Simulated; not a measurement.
Here is the system:

GaCuSe2:
```
CELL_PARAMETERS angstrom
     -2.80414     2.80414     5.54874
      2.80414    -2.80414     5.54874
      2.80414     2.80414    -5.54874
ATOMIC_POSITIONS crystal
  Cu 0.75000 0.25000 0.50000
  Cu 0.00000 0.00000 0.00000
  Ga 0.25000 0.75000 0.50000
  Ga 0.50000 0.50000 0.00000
  Se 0.12134 0.12500 0.49634
  Se 0.62866 0.62500 0.50366
  Se 0.37500 0.87866 0.00366
  Se 0.87500 0.37134 0.99634
```

This is the r²SCAN-relaxed structure.

Problem. All from plane-wave PAW r²SCAN, unless another level is named. Predict the Bader charges.

Solution. Cu +0.42, Ga +1.06, Se -0.74 e.

Space group I-42d (chalcopyrite). Symmetry was held in the r²SCAN relaxation. No spin polarisation was allowed.

Potentials: the later of the program's two PAW sets.
